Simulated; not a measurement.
NiBi$_{3}$:
```cif
data_Bi3Ni
_chemical_formula_sum 'Bi3 Ni1'
_space_group_name_H-M_alt 'Pm-3m'
_space_group_IT_number 221
_space_group_name_Hall '-P 4 2 3'
_cell_length_a 4.64923
_cell_length_b 4.64923
_cell_length_c 4.64923
_cell_angle_alpha 90.000
_cell_angle_beta 90.000
_cell_angle_gamma 90.000
loop_
_atom_site_label
_atom_site_type_symbol
_atom_site_symmetry_multiplicity
_atom_site_Wyckoff_symbol
_atom_site_fract_x
_atom_site_fract_y
_atom_site_fract_z
_atom_site_occupancy
Bi1 Bi 3 c 0.00000 0.50000 0.50000 1
Ni1 Ni 1 a 0.00000 0.00000 0.00000 1
```

Relaxed with PBEsol.

### Question
Decompose the optical modes at the zone centre into irreducible representations, and say which are infrared and Raman allowed.

### Answer
Point group m-3m: Γ_opt = 2T1u + T2u. Infrared: T1u. Raman: none.

### Question
Assign frequencies (DFPT, the unnamed program at the PBEsol level (PAW)).

### Answer
T1u 92i, T2u 24i, T1u 105 cm⁻¹.

The cell is a constructed one: a structure type filled with these elements; neither database checked (COD, Materials Project) lists it. Its standing as an ambient phase is unchecked. Symmetry was held in the PBEsol relaxation. At this level the phase is dynamically unstable (imaginary phonons). The workflow began spin-polarised and lost its moments. As this level gives no gap, phonon frequencies hold no LO–TO term and depend on the k-mesh and smearing (Fermi–Dirac, 0.1 eV here). Spin–orbit coupling is left out wherever it is not named.

Potentials: the earlier of the program's two PAW sets. The files were generated under PBE; for other functionals the program regenerates the frozen cores, and for LDA and PBEsol the local potential too.
